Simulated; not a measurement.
GeSe in space group Pnma (No. 62; Ge on 4c, Se on 4c) under volume change, the unnamed program at the r²SCAN level (PAW), shape and atoms relaxed at each volume.

| V (Å³/atom) | E − E(relaxed) (meV/atom) | P (GPa) |
|---|---|---|
| 22.248 | (withheld) | (withheld) |
| 22.981 | 6.6 | 1.59 |
| 23.715 | 1.5 | 0.70 |
| 24.448 | 0.0 | 0.00 |
| 25.182 | (withheld) | (withheld) |
| 25.915 | 4.4 | -0.87 |
| 26.649 | 9.0 | -1.12 |

What belongs in the gaps?


- 22.248, E − E(relaxed) (meV/atom): 16.3
- 22.248, P (GPa): 2.73
- 25.182, E − E(relaxed) (meV/atom): 1.2
- 25.182, P (GPa): -0.54

What does a third-order Birch–Murnaghan fit give for V₀, B₀ and B′?

V₀ = 24.45 Å³/atom, B₀ = 19.5 GPa, B′ = 8.7.

Symmetry was held in the r²SCAN relaxation. The volume moved by 50 % from the start of the relaxation. Scalar-relativistic: spin–orbit coupling is off unless named, which matters more the heavier the elements.

Potentials: the later of the program's two PAW sets.
